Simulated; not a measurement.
CoSn (P6/mmm), relaxed with PBE (plane waves, PAW): a = b = 5.295 Å, c = 4.233 Å, α = β = 90.00°, γ = 120.00°.

- ΔH_f (eV/atom): -0.09
- B₀ by P(V) fit (GPa): 128

Q: The same phase is relaxed and computed with r²SCAN in the same code. What are the cell and these values now?

A: a = 5.242 Å, b = 5.242 Å, c = 4.187 Å, α = 90.00°, β = 90.00°, γ = 120.00°.

* **ΔH_f (eV/atom)**: 0.06
* **B₀ by P(V) fit (GPa)**: 143

Began spin-polarised and lost the moments: CoSn, P6/mmm (Co on 3f, Sn on 1a, Sn on 2d) with PBE; CoSn, P6/mmm (Co on 3f, Sn on 1a, Sn on 2d) with r²SCAN. All cells were relaxed under the symmetry of their starts (and spin orders); stability against distortions was not tested throughout. Spin–orbit coupling is left out wherever it is not named.

Potentials: the later of the program's two PAW sets.

The program is a plane-wave DFT code.

Formation energies count from the lowest solids of the elements computed at the same level, not from gases.
